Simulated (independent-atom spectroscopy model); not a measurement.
## X-ray reflectivity of Pt / Nb₂O₅ / SiO₂ / Ga₂O₃ / GaN

Simulated: specular X-ray reflectivity by Parratt recursion with Névot-Croce roughness and Henke factors; no beam divergence or background; θ is the grazing angle of incidence, not 2θ. Photon energy 8047.8 eV; layers from the top.

| layer | density (g/cm³) | thickness (nm) | roughness of its top (nm) |
| --- | --- | --- | --- |
| Pt | 18.64 | 3.24 | 0.11 |
| Nb₂O₅ | 4.5 | 16.2 | 0.3 |
| SiO₂ | 2.11 | 8.92 | 0.68 |
| Ga₂O₃ | 5.63 | 2.18 | 0.17 |
| GaN | 6.15 | substrate | 0.73 |

(θ (°), log₁₀ R): (0.080, -0.01), (0.110, -0.02), (0.140, -0.03), (0.170, -0.03), (0.200, -0.04), (0.230, -0.05), (0.260, -0.07), (0.290, -0.09), (0.320, -0.10), (0.350, -0.38), (0.380, -0.36), (0.410, -0.30), (0.440, -0.40), (0.470, -0.56), (0.500, -0.59), (0.530, -0.60), (0.560, -0.68), (0.590, -0.81), (0.620, -0.85), (0.650, -0.82), (0.680, -0.85), (0.710, -0.99), (0.740, -1.17), (0.770, -1.24), (0.800, -1.20), (0.830, -1.20), (0.860, -1.29), (0.890, -1.45), (0.920, -1.58), (0.950, -1.62), (0.980, -1.65), (1.010, -1.74), (1.040, -1.90), (1.070, -2.02), (1.100, -2.03), (1.130, -2.06), (1.160, -2.19), (1.190, -2.45), (1.220, -2.72), (1.250, -2.71), (1.280, -2.63), (1.310, -2.72), (1.340, -3.03), (1.370, -3.55), (1.400, -3.55), (1.430, -3.35), (1.460, -3.45), (1.490, -3.85), (1.520, -3.80), (1.550, -3.41), (1.580, -3.30), (1.610, -3.43), (1.640, -3.60), (1.670, -3.38), (1.700, -3.12), (1.730, -3.04), (1.760, -3.12), (1.790, -3.28), (1.820, -3.26), (1.850, -3.10)

The reflectivity stays below one half from 0.44° on. Away from its ends the grid shows 8 minima deeper than 0.02 in log₁₀ R, and log₁₀ R is -3.1 at 1.85°.
